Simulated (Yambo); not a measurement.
Quantum ESPRESSO input (LDA, PseudoDojo standard norm-conserving files, scalar-relativistic) whose wavefunctions are converted with p2y:

```
&CONTROL
  calculation = 'nscf'
  pseudo_dir = './pseudo'
  outdir = './out'
/
&SYSTEM
  ibrav = 0
  nat = 10
  ntyp = 4
  ecutwfc = 88.0
  ecutrho = 352.0
  occupations = 'fixed'
  force_symmorphic = .true.
  nbnd = 286
/
&ELECTRONS
  conv_thr = 1e-08
  diago_full_acc = .true.
  diago_thr_init = 1e-08
/
ATOMIC_SPECIES
H 1.0080 H.upf
Na 22.9898 Na.upf
Al 26.9815 Al.upf
Cs 132.9055 Cs.upf
CELL_PARAMETERS angstrom
  0.000000000000   4.312960000000   4.312960000000
  4.312960000000   0.000000000000   4.312960000000
  4.312960000000   4.312960000000   0.000000000000
ATOMIC_POSITIONS crystal
H   0.208760000000   0.791240000000   0.791240000000
H   0.791240000000   0.208760000000   0.208760000000
H   0.791240000000   0.208760000000   0.791240000000
H   0.208760000000   0.791240000000   0.208760000000
H   0.791240000000   0.791240000000   0.208760000000
H   0.208760000000   0.208760000000   0.791240000000
Na   0.500000000000   0.500000000000   0.500000000000
Al   0.000000000000   0.000000000000   0.000000000000
Cs   0.250000000000   0.250000000000   0.250000000000
Cs   0.750000000000   0.750000000000   0.750000000000
K_POINTS automatic
1 1 1 0 0 0
```

Yambo's initialisation report on symmetry, reciprocal space, the k grid and the gaps on this mesh:

```
  [02.02] Symmetries
  ==================

  Inversion symmetry    : yes
  Spatial inversion     : yes
  Inversion index       :  25
  K-space Time-reversal : no
  Magnetic symmetries   : no
  Group table correct   : yes
  Symmetries units      :  [cc]

  [02.03] Reciprocal space
  ========================

  nG shells         :   792
  nG charge         :  120525
  nG WFs            :  15089
  nC WFs            :  15089
  G-vecs. in first 79 shells:  [ Number ]
     1    9   15   27   51   59   65   89  113
    137   169   181   229   259   283   307   331   339
    387   411   459   531   537   561   609   645   701
    725   749   821   869   893   941   965  1037  1067
   1139  1211  1243  1291  1363  1411  1459  1471  1591
   1639  1687  1759  1807  1837  1893  1917  1989  2085
   2109  2133  2229  2277  2397  2421  2445  2565  2637
   2685  2733  2741  2837  2891  2975  3071  3119  3143
    3215   3287   3383   3479   3527   3647   3695
  ...
  Shell energy in first 79 shells:  [ mHa ]
    0.00000      222.865      297.154      594.307      817.173      891.461      1188.61      1411.48      1485.77
    1782.92      2005.79      2377.23      2600.09      2674.38      2971.54      3194.40      3268.69      3565.84
    3788.71      3863.00      4160.15      4383.02      4754.46      4977.32      5051.61      5348.77      5571.63
    5645.92      5943.07      6165.94      6240.23      6537.38      6760.25      7131.69      7354.55      7428.84
    7726.00      7948.86      8023.15      8543.17      8617.46      8914.61      9137.48      9508.92      9731.78
    9806.07      10103.2      10326.1      10400.4      10697.5      10920.4      10994.7      11291.8      11514.7
    11886.1      12109.0      12183.3      12480.5      12703.3      12777.6      13074.8      13297.6      13371.9
    13669.1      13891.9      14263.4      14486.2      14560.5      14857.7      15080.6      15154.8      15452.0
    15674.9      15749.1      16046.3      16269.2      16640.6      16863.5      16937.8
  ...

  [02.04] K-grid lattice
  ======================

  Compatible Grid is   : 0D
  K lattice UC volume  :  0.229080 [a.u.]

  IBZ K-points                                      :  1
  BZ  K-points                                      :  1

  K/Q-points units:
  rlu = crystal or reduced units; cc = cartesian coordinates; iku = interal k-units

  K [1]          [rlu]:  0.000000  0.000000  0.000000
         WF components:  15089

  [02.05] Energies & Occupations
  ==============================

  [X] === General ===
  [X] Electronic Temperature                        :  0.000000  0.000000 [eV K]
  [X] Bosonic    Temperature                        :  0.000000  0.000000 [eV K]
  [X] Finite Temperature mode                       : no
  [X] El. density                                   :  0.22436E+24 [cm-3]
  [X] Fermi Level                                   :  2.916270 [eV]

  [X] === Gaps and Widths ===
  [X] Conduction Band Min                           :  2.220968 [eV]
  [X] Valence Band Max                              :  0.000000 [eV]
  [X] Filled Bands                                  :  18
  [X] Empty Bands                                   :   19  286
  [X] Direct Gap                                    :  2.220968 [eV]
  [X] Direct Gap localized at k                     :  1
```
The gaps are LDA values on this mesh alone; only operations without fractional translations are kept.

Geometry of the Materials Project entry, not relaxed at this level.
